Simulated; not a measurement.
Values for one crystal, relaxed and computed with an electronic-structure code at the PBEsol level (PAW); other levels are named.

- Volume per atom: 11.60 Å³
- Band gap: 0.40 eV (indirect)
- Bulk modulus (Birch–Murnaghan fit): 218 GPa
- Elastic constants (relaxed ions, GPa): C11 = 370, C12 = 112, C13 = 181, C33 = 395, C44 = 84.8, C66 = 51.4, C16 = -0.5
- Pressure derivative B′: 2.7
- Mechanical stability: stable (all eigenvalues of C positive)
- Electron effective mass: 1.6, 4.8, 5.3 mₑ (principal values)

**Question.** Which compound is it?
A) NbO2, I4_1/a (Pearson symbol tI96)
B) SiO2, P3_121 (Si on 3a, O on 6c)
C) NiO, nearly rock salt
D) CaTiO3, Pnma (Ca on 4c, Ti on 4b, O on 4c, O on 8d)

**Answer.** A, NbO2, I4_1/a (Pearson symbol tI96)

The workflow started from a Materials Project entry (that database holds measured and hypothetical structures alike); the Crystallography Open Database files this formula in space group No. 88, but the cells were not matched. Whether it is the stable phase at ambient conditions was not checked. Symmetry was held in the PBEsol relaxation; its stability against distortions is not shown here. The run is not spin-polarised. Spin–orbit coupling is left out wherever it is not named.

Potentials: the earlier of the program's two PAW sets. The files were generated under PBE; for other functionals the program regenerates the frozen cores, and for LDA and PBEsol the local potential too.
